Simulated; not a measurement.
PbS (rock salt)

```
PbS
1.0
    0.00000     6.00905     6.00905
    3.00453     0.00000     3.00453
    3.00453     3.00453     0.00000
Pb S
2 2
Direct
  0.00000   0.00000   0.00000
  0.50000   0.00000   0.00000
  0.25000   0.50000   0.50000
  0.75000   0.50000   0.50000
```

The atoms are displaced by Q × the pattern below (from a DFPT mode at L = (0.5, 0.0, 0.0), largest move 1; Q in Å), at fixed cell. (q is in reciprocal vectors of the primitive cell; the cell shown is doubled to hold the pattern.)

| atom | x | y | z |
|---|---|---|---|
| S3 | 0.577 | -0.577 | -0.577 |
| S4 | -0.577 | 0.577 | 0.577 |

Atoms not listed stay in place.

Calculation: PBE (plane waves to 420 eV, PAW, scalar-relativistic). k mesh 5×10×10 (Γ-centred), Fermi-Dirac smearing 0.05 eV. PbS was relaxed with its symmetry unable to fall. Spin-orbit coupling is left out, though Pb is heavy. The relaxation of PbS began in Pnma and ended in this group.

```
Q (Å)   −dE/dQ from forces (eV/Å)
------  -------------------------
-0.180                      2.132
-0.150                      1.784
-0.120                      1.432
-0.090                      1.077
-0.060                      0.719
-0.030                      0.360
0.000                       0.000
0.030                      -0.360
0.060                      -0.719
0.090                      -1.077
0.120                      -1.432
0.150                      -1.784
0.180                      -2.132
```

Question: What harmonic wavenumber does the curvature at Q = 0 give?

Answer: 226 cm⁻¹. E″ = 12.00 eV/Å², M = Σ mᵢ|uᵢ|² = 64.1 u, ν̃ = 521.5·√(|E″|/M).

(For displaced atoms, the force is minus the slope of the energy, and its curvature is a force constant, which sets phonon frequencies.)
